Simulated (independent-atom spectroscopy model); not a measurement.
# Simulated characterisation of CaV₂O₆

Density 3.116 g/cm³ (from a DFT-relaxed cell); formula mass 238 g/mol; mass fractions Ca 16.8 %, V 42.8 %, O 40.3 %.

**Photoelectron survey.** Simulated survey. Each area is atoms × Dirac-Hartree-Slater cross section × dipole angular factor (unpolarised light) × TPP-2M mean free path, with flat transmission and tabulated elemental binding energies, so there are no chemical shifts. The TPP-2M gap parameter is set to 0, which shortens the paths if the solid is an insulator. Listed are full shells bound by more than 14 eV, with kinetic energy above 150 eV and area above 1 % of the strongest (a doublet is listed only if both partners pass the cuts on binding and kinetic energy, and then whole if its stronger partner passes 1 %); Auger lines and the 2s levels of N, O and F are left out, and shallow levels are bands in real solids.

Conditions: photon energy 1486.7 eV, 54.7° between source and analyser.

Peaks as binding energy (eV) (assignment, relative intensity): 25.4 (Ca 3p, 4.0), 37.2 (V 3p, 15.6), 44.3 (Ca 3s, 2.8), 66.3 (V 3s, 8.3), 346.2 (Ca 2p3/2, 21.6), 349.7 (Ca 2p1/2, 11.1), 438.4 (Ca 2s, 16.1), 512.1 (V 2p3/2, 72.1), 519.8 (V 2p1/2, 37.0), 532.0 (O 1s, 100.0), 626.7 (V 2s, 38.1).

**Core-loss edges.** Calculated core-loss signals from Born partial cross sections, each subshell integrated from its own tabulated edge; fine structure, white lines and giant resonances are missing. Listed are K, p, d and f edges from 35 to 3200 eV; where a pair is split by more than 0.35 of the window only the lower edge is given, and overlap of windows is ignored.

Conditions: 300 keV beam, collection semi-angle 50 mrad, window 200 eV.

| edge (eV) | assignment | relative intensity | cross section (b) |
| --- | --- | --- | --- |
| 37 | V M2,3 | 100.0 | 87900 |
| 346 | Ca L2,3 | 11.5 | 20200 |
| 512 | V L2,3 | 11.7 | 10300 |
| 532 | O K | 10.0 | 2940 |

**Electron mean free paths.** Calculated: TPP-2M for λ, Dirac partial waves of free atoms for elastic scattering, and the effective attenuation length L = λ(1 − 0.738 ω), ω being the single-scattering albedo. The TPP-2M gap parameter is set to 0, which shortens the paths if the solid is an insulator. Both formulas are extrapolated above 2 keV.

TPP-2M valence count per formula unit: 48; free-electron plasmon energy 22.8 eV.

```csv
energy (eV),inelastic λ (nm),elastic (nm),transport (nm),albedo,attenuation length (nm)
200,0.747,0.502,1.38,0.352,0.553
341,1.03,0.685,2.62,0.282,0.815
1000,2.23,1.34,11.5,0.163,1.96
1400,2.90,1.69,19.0,0.132,2.62
3000,5.36,2.94,62.7,0.079,5.05
4840,7.97,4.26,137,0.055,7.65
5000,8.19,4.37,144,0.054,7.87
8000,12.2,6.43,319,0.037,11.9
```

**Photon attenuation.** Computed as the mass-weighted sum of elemental attenuation coefficients from the Elam tables.

```tsv
hν (keV)	μ/ρ (cm²/g)	half-value layer (mm)	photo (%)	coherent (%)	incoherent (%)
6.62	213.3	0.0104	99.5	0.5	0.0
10	70.26	0.0317	98.9	0.9	0.2
17.3	15.25	0.146	96.9	2.3	0.8
17.48	14.81	0.150	96.8	2.3	0.9
20.2	9.835	0.226	95.8	2.8	1.4
122.1	0.1841	12.1	21.1	7.4	71.5
140.5	0.1630	13.6	15.4	6.4	78.2
150	0.1551	14.3	13.2	6.0	80.9
300	0.1062	20.9	2.3	2.3	95.4
661.7	0.07458	29.8	0.4	0.7	98.9
```
